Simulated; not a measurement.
Ba (bcc (W type)), relaxed with LDA (plane waves, PAW): a = 4.7511 Å, b = 4.7511 Å, c = 4.7511 Å, α = 90.00°, β = 90.00°, γ = 90.00°.

Problem. The same phase is relaxed and computed with r²SCAN in the same code. What is the cell now?

Solution. a = 5.0711 Å, b = 5.0711 Å, c = 5.0711 Å, α = 90.00°, β = 90.00°, γ = 90.00°.

Relaxed far from the usual cell of the phase: Ba, bcc (W type) with LDA. All cells were relaxed under the symmetry of their starts (and spin orders); stability against distortions was not tested throughout. Scalar-relativistic: spin–orbit coupling is off unless named, which matters more the heavier the elements.

Potentials: the earlier of the program's two PAW sets. The files were generated under PBE; for other functionals the program regenerates the frozen cores, and for LDA and PBEsol the local potential too.

The program is a plane-wave DFT code.
